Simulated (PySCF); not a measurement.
# C5H5I (SMILES IC1=CCC=C1): values from several kinds of calculation

```csv
quantity,value,level,conditions
dipole moment,2.16 D,"HF/def2-TZVP, PySCF",[1]
dipole moment,2.00 D,"PBE/def2-TZVP, PySCF",[1]
highest occupied level,-8.53 eV,"HF/def2-TZVP, PySCF",[1]
highest occupied level,-5.47 eV,"PBE/def2-TZVP, PySCF",[1]
mean static polarisability,84.0 bohr³,"HF/def2-TZVP, PySCF",[1]
mean static polarisability,89.1 bohr³,"PBE/def2-TZVP, PySCF",[1]
orbital gap,11.26 eV,"HF/def2-TZVP, PySCF",[1]
orbital gap,3.63 eV,"PBE/def2-TZVP, PySCF",[1]
```

[1] gas phase, geometry PBE0-D3(BJ)/def2-SVP.

Read each number with its level of theory.
